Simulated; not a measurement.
# Structures of SbAu2: which is lowest?

Plane-wave DFT with scalar-relativistic PAW potentials, cutoff 420 eV, Γ-centred meshes chosen by cell and gap, Gaussian smearing with energies taken to zero width. Every cell was relaxed (cell and atoms) in a run of its own, within the symmetry of its start. Functional: PBE.

Relaxed structures (starts from databases or built by putting these elements on another compound's sites):
A. P6/mmm, 3 atoms in the computed cell, a = 4.943 Å, c = 2.988 Å; sites (symmetry × multiplicity) Sb 6/mmm × 1, Au -6m2 × 2; start: built
B. Pn-3m, 6 atoms in the computed cell, a = 5.998 Å; sites (symmetry × multiplicity) Sb -43m × 2, Au .-3m × 4; start: built
C. I4/mmm, 3 atoms in the computed cell, a = 3.806 Å, c = 8.651 Å; sites (symmetry × multiplicity) Sb 4/mmm × 2, Au 4mm × 4; start: built

Question: Rank them by energy. Could pressure change the order?

Answer:
| structure | group | E − E(lowest) (meV/atom) | V (Å³/atom) | gap on mesh (eV) |
| --- | --- | --- | --- | --- |
| C | I4/mmm | 0.0 | 20.89 | 0.00 |
| A | P6/mmm | 71 | 21.08 | 0.00 |
| B | Pn-3m | 330 | 35.97 | 0.00 |

C is lowest, 71 meV/atom under A. The lowest is also the densest of these, so pressure wouldn't bring one of the others in at first order. Other structures may lie lower than all of these, and vibrations aren't counted.

Spin-orbit coupling is left out, which matters for the bands of heavy elements.

Cost: 3 timed runs behind this (PBE cell relaxation; inputs of 3 to 6 atoms) took 54 s to 6.4 min of wall time each, on one thread of Arm Neoverse V2 or Intel Xeon 6975P-C (Granite Rapids), where recorded. Launch command of the longest: `dft run input.yaml --threads 1 --pin off --max-ram 2560MiB --backend cpu --events-out ev --progress --plain --runs-dir out`. Some hosts were shared, and the program was a development build.
